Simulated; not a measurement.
Cs2KYCl6 in space group Fm-3m (No. 225; K on 4b, Cs on 8c, Y on 4a, Cl on 24e) under volume change, plane-wave PAW LDA, shape and atoms relaxed at each volume.

| V (Å³/atom) | E − E(relaxed) (meV/atom) | P (GPa) | gap on the k-mesh (eV) |
|---|---|---|---|
| 28.840 | 23.6 | 2.93 | 4.99 |
| 29.791 | … | … | … |
| 30.742 | 2.3 | 0.80 | 5.02 |
| 31.692 | 0.0 | 0.00 | 5.03 |
| 32.643 | 2.0 | -0.65 | 5.00 |
| 33.594 | … | … | … |
| 34.545 | 15.7 | -1.61 | 4.83 |

Task: What belongs in the gaps?

Result: 
- 29.791, E − E(relaxed) (meV/atom): 9.8
- 29.791, P (GPa): 1.76
- 29.791, gap on the k-mesh (eV): 5.00
- 33.594, E − E(relaxed) (meV/atom): 7.4
- 33.594, P (GPa): -1.18
- 33.594, gap on the k-mesh (eV): 4.91

Task: What does a third-order Birch–Murnaghan fit give for V₀, B₀ and B′?

Result: V₀ = 31.70 Å³/atom, B₀ = 23.8 GPa, B′ = 5.6.

The first step of the workflow began from a Materials Project structure, measured or hypothetical; the Crystallography Open Database copy checked does not list it. Whether it is the stable phase at ambient conditions was not checked. The LDA relaxation kept the symmetry of its start. At this level the phase is dynamically unstable (imaginary phonons). The run is not spin-polarised. Spin–orbit coupling is left out wherever it is not named.

Potentials: the later of the program's two PAW sets.
